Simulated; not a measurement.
(100) slab cut from the bulk of BaTiO$_{3}$, 15 Å of vacuum:

```yaml
crystal:
  lattice:
    - [4.10582, 0.00000, 0.00000]
    - [0.03584, 4.10567, 0.00000]
    - [0.00000, 0.00000, 22.94478]
  atoms:
    - { symbol: Ba, position: [0.98840, 0.98840, 0.32687] }
    - { symbol: O, position: [0.51271, 0.51271, 0.32687] }
    - { symbol: Ti, position: [0.47219, 0.47219, 0.41344] }
    - { symbol: O, position: [0.50684, 0.02363, 0.41344] }
    - { symbol: O, position: [0.02363, 0.50684, 0.41344] }
    - { symbol: Ba, position: [0.98840, 0.98840, 0.50000] }
    - { symbol: O, position: [0.51271, 0.51271, 0.50000] }
    - { symbol: Ti, position: [0.47219, 0.47219, 0.58656] }
    - { symbol: O, position: [0.50684, 0.02363, 0.58656] }
    - { symbol: O, position: [0.02363, 0.50684, 0.58656] }
    - { symbol: Ba, position: [0.98840, 0.98840, 0.67313] }
    - { symbol: O, position: [0.51271, 0.51271, 0.67313] }
```

These are results of DFT PBE, scalar-relativistic, plane waves, PAW, not measurements. Plane waves to 420 eV, a k mesh through Γ of 7×7×1 on the computed 12-atom cell and Gaussian smearing (0.05 eV); no spin polarisation. The cell repeats along c with a dipole correction in the vacuum.

This base run converges in 9 iterations with a largest force of 0.962 eV/Å.

One setting at a time is then changed, some of them on purpose to poor values; changes count from the base run, energies are extrapolated to zero smearing, atoms stay where they are, and risky runs are capped at 50 to 100 iterations. The slab isn't stoichiometric (Ba3Ti2O7).

(1) What happens with occupations gaussian 0.01 eV?

(2) What happens with occupations gaussian 1.5 eV?

(3) What happens with k mesh 1×7×1?

(4) What happens with field of -0.3 V/Å along c?

(5) What happens with vacuum of 10 Å?

Spin-orbit coupling is left out, which matters for the bands of heavy elements. In some of the runs (smearing gaussian, 1.5, vacuum 10, field 0.6) charge leaks into the vacuum, so their work functions can be off.

Results:

(1) It converges in 9 iterations; ΔE (meV/atom) 0.0, largest force (eV/Å) 0.962, largest change of a force (eV/Å) 0.000.

(2) It converges in 9 iterations; ΔE (meV/atom) +45.7, largest force (eV/Å) 1.055, largest change of a force (eV/Å) 0.476.

(3) It converges in 12 iterations; ΔE (meV/atom) +373.2, largest force (eV/Å) 4.017, largest change of a force (eV/Å) 4.177.

(4) It converges in 16 iterations; ΔE (meV/atom) -3.2, largest force (eV/Å) 1.257, largest change of a force (eV/Å) 0.309. 

(5) It converges in 9 iterations; ΔE (meV/atom) 0.0, largest force (eV/Å) 0.962, largest change of a force (eV/Å) 0.001.

Wall times: PBE cell relaxation (5 atoms), 48 s on 2 threads of AMD EPYC 9R45 (Zen 5); PBE single point (10 runs, 12 atoms), 14 s to 2.2 min each on one thread (processor not recorded). Launch command of the longest: `dft run input.yaml --threads 1 --pin off --max-ram 3072MiB --backend cpu --events-out ev --progress --plain --runs-dir out`. The times give a sense of scale, and aren't a controlled comparison. Some hosts were shared with other jobs. The program was a development build.
